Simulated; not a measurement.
BaTiO3 (P4mm), relaxed and computed with several functionals (plane waves, PAW). Much of their spread follows the volume that each gives. In the PBE and r²SCAN runs behind B₀, cell shape and atoms were relaxed at each volume, and the cell goes from nearly cubic when compressed to strongly elongated along c when expanded. Such a B₀ is softer than one at fixed shape and atoms, and depends on the range of volumes fitted.

| functional | V (Å³/atom) | B₀ by P(V) fit (GPa) |
|---|---|---|
| r²SCAN | 12.98 | 111 |
| PBE | 13.34 | 78.9 |
| HSE06 | 12.91 | ? |
| PBEsol | 12.66 | 122 |

Task: Fit a straight line to ln B₀ against ln V and predict the withheld value.

Result: Least squares on the 3 shown rows: ln B₀ = -8.40 × ln V + (26.167), with a scatter of 5.5 %. For HSE06 this gives 108. The run itself gave 93.5, a miss of 15.5 % of that. A line with two free parameters through three rows leaves a scatter that says little about how well it predicts. It also knows only the volume, while B₀ here depends on how the cell's shape and atoms respond and on the range of volumes fitted.

All cells were relaxed under the symmetry of their starts (and spin orders); stability against distortions was not tested throughout. Rows with no word on spin ran without spin polarisation. Scalar-relativistic: spin–orbit coupling is off unless named, which matters more the heavier the elements.

Potentials: the later of the program's two PAW sets.

The program is a plane-wave DFT code.
